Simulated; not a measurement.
PrSb:
```
PrSb
1.0
    0.00000     3.14494     3.14494
    3.14494     0.00000     3.14494
    3.14494     3.14494     0.00000
Sb Pr
1 1
Direct
  0.50000   0.50000   0.50000
  0.00000   0.00000   0.00000
```
Starting moments (μB, in the order of the atoms Sb Pr): -0.2 2.1.

Relaxed with PBEsol.

Problem. Map the spin density (μB/Å³) on the plane through (0.500, 0.500, 0.500) spanned by u = [1, 0, 0] and v = [0, 1, -1] in lattice vectors, from PBEsol in a plane-wave PAW code.

Solution. x is the fraction of u, y of v (the angle between them is 90°; rows are the nearest grid lines); atoms in the plane: Sb at (0.00, 0.00), Pr at (0.50, 0.50).
```
y \ x    0.000  0.0909   0.182   0.273   0.364  0.455  0.545   0.636   0.727   0.818   0.909    1.00
------  ------  ------  ------  ------  ------  -----  -----  ------  ------  ------  ------  ------
1.00    -0.007  -0.003  -0.008  -0.007  -0.001  0.003  0.003  -0.001  -0.007  -0.008  -0.003  -0.007
0.909   -0.003  -0.003  -0.009  -0.005   0.001  0.005  0.003   0.000  -0.006  -0.009  -0.003  -0.003
0.864   -0.003  -0.006  -0.010  -0.004   0.004  0.008  0.005   0.000  -0.005  -0.010  -0.006  -0.003
0.773   -0.009  -0.009  -0.006  -0.002   0.013  0.038  0.020   0.002  -0.002  -0.006  -0.009  -0.009
0.682   -0.003  -0.002   0.001   0.004   0.023  0.281  0.114   0.007   0.002  -0.001  -0.003  -0.003
0.636   -0.001   0.001   0.007   0.021   0.033  0.609  0.418   0.033   0.005   0.001   0.000  -0.001
0.545    0.003   0.005   0.016   0.106   0.608   2.44   2.44   0.419   0.044   0.010   0.003   0.003
0.455    0.003   0.003   0.010   0.044   0.419   2.44   2.44   0.608   0.106   0.016   0.005   0.003
0.364   -0.001   0.000   0.001   0.005   0.033  0.418  0.609   0.033   0.021   0.007   0.001  -0.001
0.318   -0.003  -0.003  -0.001   0.002   0.007  0.114  0.281   0.023   0.004   0.001  -0.002  -0.003
0.227   -0.009  -0.009  -0.006  -0.002   0.002  0.020  0.038   0.013  -0.002  -0.006  -0.009  -0.009
0.136   -0.003  -0.006  -0.010  -0.005   0.000  0.005  0.008   0.004  -0.004  -0.010  -0.006  -0.003
0.0909  -0.003  -0.003  -0.009  -0.006   0.000  0.003  0.005   0.001  -0.005  -0.009  -0.003  -0.003
0.000   -0.007  -0.003  -0.008  -0.007  -0.001  0.003  0.003  -0.001  -0.007  -0.008  -0.003  -0.007
```

The density is the valence pseudo-density with augmentation charge, so density and ELF within about 1 Å of a nucleus are not all-electron values.

Space group Fm-3m (rock salt). The workflow started from an entry of the Crystallography Open Database (COD). Its standing as an ambient phase is unchecked. The PBEsol relaxation kept the symmetry of its start; whether a distortion lowers the energy is not shown. Spin order of the final state: ferromagnetic, the only order run, not a proven ground state. The cell computed holds one magnetic atom, so no antiferromagnetic order was within reach. Caveat: open 4f shells can settle in a state that is not the lowest. Here the spin density around Pr has lower symmetry than the cubic lattice (0.281 against 0.114 μB/Å³ at mirror-related points), since the 4f electrons settled in a symmetry-broken occupation. Other orbital occupations within this spin state were not tried, and the map's tilt depends on this one. No Hubbard U is applied. Spin–orbit coupling is left out wherever it is not named.

Potentials: the later of the program's two PAW sets.
